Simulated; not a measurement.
CoP:
```
CELL_PARAMETERS angstrom
      5.00321     0.00000     0.00000
      0.00000     3.23229     0.00000
      0.00000     0.00000     5.46818
ATOMIC_POSITIONS crystal
  Co 0.50166 0.25000 0.69540
  Co 0.49834 0.75000 0.30460
  Co 0.99834 0.75000 0.19540
  Co 0.00166 0.25000 0.80460
  P  0.69011 0.25000 0.08269
  P  0.30989 0.75000 0.91731
  P  0.80989 0.75000 0.58269
  P  0.19011 0.25000 0.41731
```

Relaxed with PBEsol.

Decompose the optical modes at the zone centre into irreducible representations, and say which are infrared and Raman allowed.

Point group mmm: Γ_opt = 4Ag + 2Au + 2B1g + 3B1u + 4B2g + B2u + 2B3g + 3B3u. Infrared: B1u, B2u, B3u. Raman: Ag, B1g, B2g, B3g.

Assign frequencies (DFPT, PBEsol in a plane-wave PAW code).

Au 147, B1g 171, B3g 173, Ag 189, B3u 191, B1u 246, Ag 256, B2g 285, Ag 296, B3u 296, B1u 314, B2g 316, Au 322, B1g 336, B3g 339, B2u 343, B2g 354, Ag 388, B1u 419, B3u 444, B2g 446 cm⁻¹.

Subscripts of B labels follow the axes of the standard setting.

Space group Pnma. The first step of the workflow began from a Materials Project structure, measured or hypothetical; the Crystallography Open Database files this formula in space group No. 62, but the cells were not matched. Its standing as an ambient phase is unchecked. The cell was relaxed with PBEsol under the symmetry of its start; its stability against distortions is not shown here. No spin polarisation was allowed. As this level gives no gap, phonon frequencies hold no LO–TO term and depend on the k-mesh and smearing (Fermi–Dirac, 0.1 eV here).

Potentials: the later of the program's two PAW sets.
